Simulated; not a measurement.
Sc2Al and its competing phases

Theory: DFT PBE, scalar-relativistic, plane waves, PAW. All cells share a 420 eV cutoff and Γ-centred k meshes spaced at most about 0.3 Å⁻¹ (about 0.25 or finer for metals, 2π included). No spin polarisation.

Formation energies are uncorrected and refer to the elements' standard structures at the same level.

These are static total energies at zero pressure.

The competitors are the elements and 5 reference phases of this chemical system (from databases or known types: Sc2Al, Sc3Al, ScAl, ScAl2, ScAl3), relaxed at the same level; other known phases may be missing.

The candidate was reached from: Sc and Al ordered on hcp sites.

```
Sc Al
1.0
     3.23373    0.00000    0.00000
    -1.61687    2.80050    0.00000
     0.00000    0.00000   14.64198
Sc Al
4 2
Direct
  0.33333 0.66667 0.77053
  0.33333 0.66667 0.41081
  0.66667 0.33333 0.22947
  0.66667 0.33333 0.58919
  0.33333 0.66667 0.07121
  0.66667 0.33333 0.92879
```

Problem. Where does it stand against these competitors?

Solution. Not the lowest form: another structure of the same formula lies lower. Its formation energy is -0.082 eV/atom. The lowest competing phase at this composition is this:

```json
{"phase": "Sc2Al", "space group": "P6_3/mmc (No. 194)", "source": "Materials Project", "share of atoms": "1.0000", "ΔE_f (eV/atom)": "-0.350"}
```

The candidate lies 0.27 eV/atom above this phase. The candidate matches no cell in the subsets of the Crystallography Open Database and the Materials Project at hand. A phase this far over the hull is unlikely to be made.
